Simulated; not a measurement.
Given:

Relaxed ZrSiS (space group P4/nmm):

```yaml
crystal:
  lattice:
    - [6.99684, 0.00000, 0.00000]
    - [3.49842, 3.49842, 0.00000]
    - [0.00000, 0.00000, 7.97355]
  atoms:
    - { symbol: Zr, position: [0.75000, 0.50000, 0.72859] }
    - { symbol: Zr, position: [0.25000, 0.50000, 0.72859] }
    - { symbol: Zr, position: [0.25000, 0.00000, 0.27141] }
    - { symbol: Zr, position: [0.75000, 0.00000, 0.27141] }
    - { symbol: Si, position: [0.00000, 0.00000, 0.00000] }
    - { symbol: Si, position: [0.50000, 0.00000, 0.00000] }
    - { symbol: Si, position: [0.00000, 0.50000, 0.00000] }
    - { symbol: Si, position: [0.50000, 0.50000, 0.00000] }
    - { symbol: S, position: [0.25000, 0.00000, 0.62029] }
    - { symbol: S, position: [0.75000, 0.00000, 0.62029] }
    - { symbol: S, position: [0.75000, 0.50000, 0.37971] }
    - { symbol: S, position: [0.25000, 0.50000, 0.37971] }
```

A phonon eigenvector at M = (0.5, 0.5, 0.0) is frozen into this cell: atom i moves by Q times the vector below, so Q is the largest atomic displacement, in Å. The cell is held. It is one choice among 2 degenerate patterns. (q is in reciprocal vectors of the primitive cell; the cell shown is doubled to hold the pattern.)

```csv
atom,x,y,z
Zr1,0.995,0.101,0.000
Zr2,-0.995,-0.101,0.000
Zr3,-0.101,-0.995,0.000
Zr4,0.101,0.995,0.000
Si5,0.000,0.000,-0.045
Si6,0.000,0.000,0.045
Si7,0.000,0.000,0.442
Si8,0.000,0.000,-0.442
S9,-0.084,-0.829,0.000
S10,0.084,0.829,0.000
S11,0.829,0.084,0.000
S12,-0.829,-0.084,0.000
```

These are LDA (plane waves to 420 eV, PAW, scalar-relativistic) values and carry that method's errors. k mesh 13×13×6 (Γ-centred), Fermi-Dirac smearing 0.05 eV. The energy includes the smearing's −TS. With partly filled bands, energies and forces of such displacements shift with the k mesh and the smearing. The PAW data are the program's earlier set. ZrSiS is run without spin polarisation. ZrSiS was relaxed with its symmetry unable to fall. ΔE is measured from the undisplaced structure.

The scan covers Q from -0.180 to 0.180 Å in 13 points.

Q: Is this a single well or a double well?

A: A single well with its minimum at or next to zero displacement.

Q: Which space group does the distorted structure have?

A: P2_12_12 (No. 18), lowered from P4/nmm.

Q: What is the energy change at Q = 0.180 Å?

A: 775 meV/cell.

Q: What harmonic wavenumber does the curvature at Q = 0 give?

A: 167 cm⁻¹.

(For displaced atoms, the force is minus the slope of the energy, and its curvature is a force constant, which sets phonon frequencies.)
